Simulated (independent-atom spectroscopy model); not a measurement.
**X-ray reflectivity of MoSe₂ / SrTiO₃**

Model calculation of the specular X-ray reflectivity by Parratt recursion with Névot-Croce roughness and Henke factors; no beam divergence or background; θ is the grazing angle of incidence, not 2θ. Photon energy 6930.3 eV; layers from the top.

```
 layer  density (g/cm³)  thickness (nm)  roughness of its top (nm)
 MoSe₂             6.83            46.3                        0.9
SrTiO₃             5.12       substrate                       0.62
```

```
θ (°)  log₁₀ R
 0.07    -0.01
 0.09    -0.01
 0.11    -0.02
 0.13    -0.02
 0.15    -0.02
 0.17    -0.03
 0.19    -0.03
 0.21    -0.03
 0.23    -0.04
 0.25    -0.04
 0.27    -0.05
 0.29    -0.06
 0.31    -0.06
 0.33    -0.08
 0.35    -0.09
 0.37    -0.12
 0.39    -0.17
 0.41    -0.33
 0.43    -0.61
 0.45    -0.82
 0.47    -1.07
 0.49    -1.07
 0.51    -1.29
 0.53    -1.52
 0.55    -1.46
 0.57    -1.52
 0.59    -1.78
 0.61    -1.92
 0.63    -1.83
 0.65    -1.86
 0.67    -2.09
 0.69    -2.29
 0.71    -2.21
 0.73    -2.16
 0.75    -2.29
 0.77    -2.56
 0.79    -2.63
 0.81    -2.50
 0.83    -2.49
 0.85    -2.67
 0.87    -2.93
 0.89    -2.93
 0.91    -2.79
 0.93    -2.80
 0.95    -2.99
 0.97    -3.26
 0.99    -3.24
 1.01    -3.08
 1.03    -3.08
 1.05    -3.28
 1.07    -3.57
 1.09    -3.56
 1.11    -3.38
 1.13    -3.35
 1.15    -3.53
 1.17    -3.84
 1.19    -3.90
 1.21    -3.69
 1.23    -3.62
 1.25    -3.76
```

The reflectivity stays below one half from 0.41° on. Away from its ends the grid shows 8 minima deeper than 0.02 in log₁₀ R, and log₁₀ R is -3.8 at 1.25°.
